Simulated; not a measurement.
TaAlB in space group Cmcm (No. 63; Al on 4c, B on 4c, Ta on 4c) at seven volumes, DFT-PBEsol with PAW potentials, shape and atoms relaxed at each. One row is withheld.

```tsv
V (Å³/atom)	P (GPa)
11.250	23.19
11.621	14.20
11.992	?
12.363	0.01
12.734	-5.51
13.105	-10.13
13.476	-13.91
```

Q: Fit the shown pressures and predict the withheld one.

A: Third-order Birch–Murnaghan: P = (3/2)B₀(x^(7/2) − x^(5/2))[1 + (3/4)(B′ − 4)(x − 1)] with x = (V₀/V)^(2/3). Least squares on the six rows gives V₀ = 12.363 Å³/atom, B₀ = 197.8 GPa, B′ = 4.64. At V = 11.992, x = 1.0205 and P = 6.47 GPa. The run itself gave 6.54 GPa.

The start of the workflow was typed in or built on a structure type; neither database checked (COD, Materials Project) lists it. Whether it is the stable phase at ambient conditions was not checked. The cell was relaxed with PBEsol under the symmetry of its start; whether a distortion lowers the energy is not shown. The run is not spin-polarised. Scalar-relativistic: spin–orbit coupling is off unless named, which matters more the heavier the elements.

Potentials: the earlier of the program's two PAW sets. The files were generated under PBE; for other functionals the program regenerates the frozen cores, and for LDA and PBEsol the local potential too.
